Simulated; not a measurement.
MgSe (rock salt)

```yaml
crystal:
  lattice:
    - [0.00000, 2.73663, 2.73663]
    - [2.73663, 0.00000, 2.73663]
    - [2.73663, 2.73663, 0.00000]
  atoms:
    - { symbol: Se, position: [0.00000, 0.00000, 0.00000] }
    - { symbol: Mg, position: [0.50000, 0.50000, 0.50000] }
```

Scan: atom 2 (Mg, nearest neighbour Se at 2.737 Å; its periodic images, 3.9 Å or more away, move with it) is displaced towards the nearest neighbour, direction (0.000, -1.000, 0.000) in Cartesian axes, by s. The other atoms stay.

All values below come from r2SCAN (plane waves to 500 eV, PAW, scalar-relativistic). k mesh 8×8×8 (Γ-centred), Fermi-Dirac smearing 0.05 eV. Energies are smeared free energies. Left out: 2 of 11 points, with atoms too close for the PAW data. MgSe was relaxed with its symmetry unable to fall. The PAW data are the program's earlier set. The zero of ΔE is the undisplaced structure.

Task: Estimate the ΔE (meV/cell) for s (Å) = -0.656, -0.492, -0.328, -0.164, 0.164, 0.328, 0.492, 0.656.

Result: 
```json
[
 {"s (Å)": "-0.656", "ΔE (meV/cell)": "1206"},
 {"s (Å)": "-0.492", "ΔE (meV/cell)": "492"},
 {"s (Å)": "-0.328", "ΔE (meV/cell)": "164"},
 {"s (Å)": "-0.164", "ΔE (meV/cell)": "33"},
 {"s (Å)": "0.164", "ΔE (meV/cell)": "33"},
 {"s (Å)": "0.328", "ΔE (meV/cell)": "164"},
 {"s (Å)": "0.492", "ΔE (meV/cell)": "492"},
 {"s (Å)": "0.656", "ΔE (meV/cell)": "1206"}
]
```

(For displaced atoms, the force is minus the slope of the energy, and its curvature is a force constant, which sets phonon frequencies.)
